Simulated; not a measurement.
Level of theory: DFT, r²SCAN, scalar-relativistic, collinear spin; plane waves to 500 eV with PAW datasets, 10×10×10 k-mesh, Gaussian smearing of 0.05 eV. The datasets are the program's generated set soft_2.

A crystal of composition XS, relaxed at this level of theory, gives this pattern between 10° and 80°.

Cu Kα1 powder pattern (kinematic, no thermal factors).
```json
{"2θ (°)": "28.06", "relative intensity": "100"}
{"2θ (°)": "32.51", "relative intensity": "96"}
{"2θ (°)": "46.64", "relative intensity": "71"}
{"2θ (°)": "55.32", "relative intensity": "50"}
{"2θ (°)": "58.01", "relative intensity": "25"}
{"2θ (°)": "68.09", "relative intensity": "12"}
{"2θ (°)": "75.19", "relative intensity": "21"}
{"2θ (°)": "77.50", "relative intensity": "34"}
```

**Question.** Which lattice and cell does the pattern come from?

**Answer.** Cubic, space group Fm-3m (No. 225), a = 5.503 Å, b = 5.503 Å, c = 5.503 Å, α = 90.00°, β = 90.00°, γ = 90.00°. The line positions fix the lattice at most, not the space group, and lines under 1 % of the strongest aren't listed; this is the group of the computed cell.

The calculation on XS, where X is one element, gave:

```json
{
 "Band gap": "zero (metallic)",
 "Density of states at the Fermi level": "about 2 states/(eV·atom)",
 "Magnetic state": "non-magnetic",
 "Site spin moments": "none",
 "Bader charges": "X 1.67; S -1.67 e",
 "f electrons (orthogonalised atomic orbitals)": "X 1.80",
 "Formation energy from the elements (0 K, uncorrected)": "-1.73 eV/atom"
}
```

Sites: X on 4b, S on 4a.

**Question.** Which element is X?
A. Ra
B. Pa
C. Ac
D. Th

**Answer.** B. X is Pa, so the compound is PaS.

The cell was built from a prototype; rock salt is the usual structure of such lanthanide and actinide compounds.

No spin–orbit coupling, a notable omission for heavy elements. The run wasn't fully tested for a lower electronic state.

Cost: 6 of the runs behind this (inputs of 2 atoms) took 16 to 68 s of wall time each (median 20 s), on 2 threads (processor not recorded). The program was a development build.
